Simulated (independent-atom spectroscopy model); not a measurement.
# Ta₅As₄: photoelectron survey

Material: Ta₅As₄, density 12.15 g/cm³ (from a cell in the Crystallography Open Database). Simulated without chemical shifts from Dirac-Slater cross sections, dipole angular factors and TPP-2M paths; analyser transmission is flat. The TPP-2M gap parameter is set to 0, which shortens the paths if the solid is an insulator. Listed are full shells bound by more than 14 eV, with kinetic energy above 150 eV and area above 1 % of the strongest (a doublet is listed only if both partners pass the cuts on binding and kinetic energy, and then whole if its stronger partner passes 1 %); Auger lines and the 2s levels of N, O and F are left out, and shallow levels are bands in real solids.

Input settings:

```yaml
task: "xps"
elements: ["Ta", "As"]
counts: [5, 4]
density: 12.15   # g/cm^3
photon_energy: 1253.6   # eV
source_analyser_angle: 54.7   # deg
valence_electrons: 45
tpp_gap_parameter: 0.0   # eV
```

Conditions: photon energy 1253.6 eV, 54.7° between source and analyser.

```
binding energy (eV)  assignment  relative intensity
               21.6    Ta 4f7/2                74.4
               23.5    Ta 4f5/2                58.4
               32.7    Ta 5p3/2                 8.9
               41.7       As 3d                22.9
               42.2    Ta 5p1/2                 3.9
               69.7       Ta 5s                 4.2
              141.2    As 3p3/2                26.5
              146.2    As 3p1/2                13.6
              204.7       As 3s                11.7
              226.4    Ta 4d5/2               100.0
              237.9    Ta 4d3/2                67.9
              400.9    Ta 4p3/2                45.1
              463.4    Ta 4p1/2                16.7
              563.4       Ta 4s                13.7
```

Task: How do the shares of the listed intensity compare with the atomic fractions?

Result: Ta: 84.0 % of the intensity, 55.6 % of the atoms; As: 16.0 % of the intensity, 44.4 % of the atoms. Subshell cross sections and mean free paths differ from peak to peak.
